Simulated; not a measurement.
Data:

CoMoP:
```cif
data_Co4Mo4P4
_chemical_formula_sum 'Co4 Mo4 P4'
_space_group_name_H-M_alt 'Pnma'
_space_group_IT_number 62
_space_group_name_Hall '-P 2ac 2n'
_cell_length_a 5.77503
_cell_length_b 3.71607
_cell_length_c 6.66993
_cell_angle_alpha 90.000
_cell_angle_beta 90.000
_cell_angle_gamma 90.000
loop_
_atom_site_label
_atom_site_type_symbol
_atom_site_symmetry_multiplicity
_atom_site_Wyckoff_symbol
_atom_site_fract_x
_atom_site_fract_y
_atom_site_fract_z
_atom_site_occupancy
Co1 Co 4 c 0.36061 0.25000 0.43334 1
Mo1 Mo 4 c 0.03308 0.75000 0.33045 1
P1 P 4 c 0.23309 0.25000 0.11954 1
```

This is the r²SCAN-relaxed structure.

Problem. All from plane-wave PAW r²SCAN, unless another level is named. Predict the electronic character.

Solution. metallic (no gap).

Problem. Next, the formation energy from the elements (no fitted shifts)?

Solution. -557 meV/atom.

Problem. Predict the density of states at the Fermi level.

Solution. 0.42 states/eV per atom (mean over ±0.08 eV).

The first step of the workflow began from a Materials Project structure, measured or hypothetical; the Crystallography Open Database copy checked does not list it. Its standing as an ambient phase is unchecked. The cell was relaxed with r²SCAN under the symmetry of its start; its stability against distortions is not shown here. The run is not spin-polarised. The references are the lowest solids computed at this level, not always the standard phases. Spin–orbit coupling is left out wherever it is not named.

Potentials: the later of the program's two PAW sets.
